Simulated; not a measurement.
NaCl:
```yaml
crystal:
  lattice:
    - [3.36889, 0.00000, 0.00000]
    - [0.00000, 3.36889, 0.00000]
    - [0.00000, 0.00000, 3.36889]
  atoms:
    - { symbol: Na, position: [0.00000, 0.00000, 0.00000] }
    - { symbol: Cl, position: [0.50000, 0.50000, 0.50000] }
```

Cartesian axes are those of the cell as given.

**Question.** Give the high-frequency dielectric tensor and the Born effective charge tensors of the independent atoms from DFPT, DFT-LDA with PAW potentials.

**Answer.** 
ε∞:
```
2.89  0.00  0.00
0.00  2.89  0.00
0.00  0.00  2.89
```
Z* of atom 1 (Na), rows: field, columns: displacement, in e:
```
1.17  0.00  0.00
0.00  1.17  0.00
0.00  0.00  1.17
```
Z* of atom 2 (Cl), rows: field, columns: displacement, in e:
```
-1.17   0.00   0.00
 0.00  -1.17   0.00
 0.00   0.00  -1.17
```

Space group Pm-3m (CsCl type). This is a known high-pressure phase of the composition, computed here at zero pressure and temperature. The LDA relaxation kept the symmetry of its start. At this level the phase is dynamically unstable (imaginary phonons).

Potentials: the earlier of the program's two PAW sets. The files were generated under PBE; for other functionals the program regenerates the frozen cores, and for LDA and PBEsol the local potential too.
